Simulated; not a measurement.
B4C in space group Cm (No. 8; Pearson symbol mS30) at seven volumes, the unnamed program at the PBEsol level (PAW), shape and atoms relaxed at each. One row is withheld.

| V (Å³/atom) | P (GPa) | gap on the k-mesh (eV) |
|---|---|---|
| 6.523 | 26.93 | 2.75 |
| 6.738 | 16.74 | 2.78 |
| 6.953 | ? | ? |
| 7.168 | 0.00 | 2.82 |
| 7.383 | -6.84 | 2.85 |
| 7.598 | -12.82 | 2.87 |
| 7.813 | -18.05 | 2.88 |

### Question
Fit the shown pressures and predict the withheld one.

### Answer
Third-order Birch–Murnaghan: P = (3/2)B₀(x^(7/2) − x^(5/2))[1 + (3/4)(B′ − 4)(x − 1)] with x = (V₀/V)^(2/3). Least squares on the six rows gives V₀ = 7.168 Å³/atom, B₀ = 243.2 GPa, B′ = 3.44. At V = 6.953, x = 1.0205 and P = 7.80 GPa. The run itself gave 7.81 GPa.

### Question
Do the same for the gap.

### Answer
A parabola in y = ln(V/V₀) gives E_g = 2.83 + (0.7)y + (-1)y² eV; at y = -0.0305 the fit, with its coefficients unrounded, gives 2.80 eV. The run gave 2.80 eV.

The workflow started from a Materials Project entry (that database holds measured and hypothetical structures alike); the Crystallography Open Database copy checked does not list it. Whether it is the stable phase at ambient conditions was not checked. The PBEsol relaxation kept the symmetry of its start; its stability against distortions is not shown here.

Potentials: the earlier of the program's two PAW sets. The files were generated under PBE; for other functionals the program regenerates the frozen cores, and for LDA and PBEsol the local potential too.
